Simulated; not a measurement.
Ti₂N:
```cif
data_N2Ti4
_chemical_formula_sum 'Ti4 N2'
_space_group_name_H-M_alt 'P42/mnm'
_space_group_IT_number 136
_space_group_name_Hall '-P 4n 2n'
_cell_length_a 4.95281
_cell_length_b 4.95281
_cell_length_c 3.03346
_cell_angle_alpha 90.000
_cell_angle_beta 90.000
_cell_angle_gamma 90.000
loop_
_atom_site_label
_atom_site_type_symbol
_atom_site_symmetry_multiplicity
_atom_site_Wyckoff_symbol
_atom_site_fract_x
_atom_site_fract_y
_atom_site_fract_z
_atom_site_occupancy
Ti1 Ti 4 f 0.29709 0.29709 0.00000 1
N1 N 2 a 0.00000 0.00000 0.00000 1
```

Relaxed at zero pressure with PBE (plane waves, PAW).

Task: The volume is raised by 6 % and shape and atoms relax at that volume. What pressure results, and how do the axes share the change?

Result: -10.4 GPa; a 2.1 %, b 2.1 %, c 1.7 %; the energy rises by 25 meV/atom.

Task: Give the new structure.

Result: 
Space group P4₂/mnm (No. 136); a = b = 5.056 Å, c = 3.086 Å, α = β = γ = 90.00°

| atom | site | symmetry | x | y | z |
|---|---|---|---|---|---|
| Ti | 4f | m.2m | 0.2985 | 0.2985 | 0.0000 |
| N | 2a | m.mm | 0.0000 | 0.0000 | 0.0000 |

The phase is kept; no other phase was compared at this pressure.

Space group P4_2/mnm (anti-rutile). The workflow started from an entry of the Crystallography Open Database (COD), which files this formula under 2 space groups. Its standing as an ambient phase is unchecked. The cell was relaxed with PBE under the symmetry of its start; its stability against distortions is not shown here. The run is not spin-polarised.

Potentials: the later of the program's two PAW sets.
